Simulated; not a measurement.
This input for rocksalt-structured RaS was spoiled on purpose:

```yaml
crystal:
  lattice:
    - [0.0, 3.2633360127, 3.2633360127]
    - [3.2633360127, 0.0, 3.2633360127]
    - [3.2633360127, 3.2633360127, 0.0]
  atoms:
    - { symbol: Ra, position: [0.5, 0.5, 0.5] }
    - { symbol: S, position: [0.0, 0.0, 0.0] }
basis:
  ecutwfc: 600
  ecutrho_ratio: 5
kpoints:
  mp_grid: { grid: [6, 6, 6] }
hamiltonian:
  xc: pbesol
  pseudopotentials: { kind: nc }
scf:
  occupations: { method: gaussian, width: 0.05 }
  max_iter: 50
output:
  forces: true
  stress: true
magnetization:
  spin_polarized: true
  spin_orbit: true
```

Launched as:
```sh
dft run input.yaml --threads 4 --pin off --max-ram 4096MiB --backend cpu --events-out ev --progress --plain --runs-dir out
```

Q: What is wrong with it?

A: Spin-orbit coupling on scalar files. Against the sound input: magnetization: {"spin_polarized": true, "spin_orbit": true}; hamiltonian.pseudopotentials: {"kind": "nc"} (the cap on iterations is only a precaution).

What the program printed:

```
Error: 2 input errors — fix all and re-run
  1. inconsistent input (magnetization.spin_orbit, magnetization.noncollinear): true requires noncollinear: true — spin–orbit coupling acts on 2-spinor wavefunctions; set both flags
  2. inconsistent input (magnetization.spin_orbit, hamiltonian.pseudopotentials.kind): true requires a fully-relativistic hamiltonian.pseudopotentials.kind (nc_fr or paw_fr), or kind: all_electron without datasets and paw, which then solves Dirac's equation on LAPW. paw_fr resolves this project's PAW files (source: dft) by j as it reads them
```

The input was refused before any iteration. It took roughly 0.01 core-seconds on a shared host. The run before the change (PBEsol, 600 eV, 6×6×6 mesh) gave:

```tsv
run	P (GPa)	gap on the mesh (eV)	cell moment (μB)	largest force component (eV/Å)
sound	0.0	2.20	–	0.000
```

The structure was built from a prototype; whether the compound forms in it isn't claimed.

Of that run: Semilocal functionals underestimate band gaps, commonly by a third or more.
